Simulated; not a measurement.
**C: one structure**

An unreduced description of a crystal follows.

```xyz
3
Lattice="-1.3027 -2.2563 0.0000 2.6054 0.0000 0.0000 3.9081 -2.2563 2.8003" Properties=species:S:1:pos:R:3 pbc="T T T"
C      2.7905    -3.4804     1.5290
C      3.4418    -2.3523     2.4625
C      2.7905    -1.2241     0.5956
```

Problem. Determine the space group and list the independent atoms.

Solution. Hexagonal, point group 622, Pearson symbol hP3; the primitive cell holds 3 atoms. Sites, in one of the equivalent choices of origin:

Space group P6₂22 (No. 180); a = 2.605 Å, b = 2.605 Å, c = 2.800 Å, α = 90.00°, β = 90.00°, γ = 120.00°

```
atom  site  symmetry       x       y       z
----  ----  --------  ------  ------  ------
C       3c       222  0.5000  0.0000  0.0000
```

Cell and atoms are relaxed ones (PBE, not spin-polarised, no dispersion term). This is a model phase: the elements were set into a structure type, and it need not exist. Worked out with spglib and pymatgen to 0.01 Å.
